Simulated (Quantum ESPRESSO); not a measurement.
```yaml
crystal:
  lattice:
    - [-2.08758, 2.08758, 6.42317]
    - [2.08758, -2.08758, 6.42317]
    - [2.08758, 2.08758, -6.42317]
  atoms:
    - { symbol: Sr, position: [0.35254, 0.35254, 0.00000] }
    - { symbol: Sr, position: [0.64746, 0.64746, 0.00000] }
    - { symbol: Zr, position: [0.00000, 0.00000, 0.00000] }
    - { symbol: O, position: [0.16607, 0.16607, 0.00000] }
    - { symbol: O, position: [0.83393, 0.83393, 0.00000] }
    - { symbol: O, position: [0.50000, 0.00000, 0.50000] }
    - { symbol: O, position: [0.00000, 0.50000, 0.50000] }
```
Geometry: a computed entry of the Materials Project; it was not checked against measured cells. It is Sr2ZrO4 in I4/mmm; whether this form has been observed was not checked. Stability against distortions was not tested. Forces on the atoms reach 0.24 eV/Å at this level. The run has no spin polarisation.

A lattice sum over point charges, one formal value an element (Sr +2, Zr +4, O -2), with no Sternheimer factor, costs far less than a self-consistent run. Taken along the main axis of each site's self-consistent tensor, it gives:

```json
[
 {"site": "Sr (atoms 1, 2)", "V along that axis, point charges (a.u.)": "-0.018"},
 {"site": "Zr (atom 3)", "V along that axis, point charges (a.u.)": "-0.003"},
 {"site": "O1 (atoms 4, 5)", "V along that axis, point charges (a.u.)": "0.104"},
 {"site": "O2 (atoms 6, 7)", "V along that axis, point charges (a.u.)": "0.171"}
]
```

Problem. How do the values of a PBE PAW density (pw.x of a modified build of Quantum ESPRESSO, JTH datasets) with the all-electron reconstruction of Petrilli and co-workers compare?

Solution. 
```
site  Vzz, PAW (a.u.)  PAW over point charges
----  ---------------  ----------------------
Sr             -0.745                      41
Zr              0.074                     -23
O1             -0.312                    -3.0
O2             -0.196                    -1.1
```
Along that axis the sign differs on Zr, O1, O2.  Cores are frozen. Against all-electron runs on small test molecules, this scheme's |Vzz| missed by −2 to +6 % on O. Sr, Zr had no test against all-electron runs.
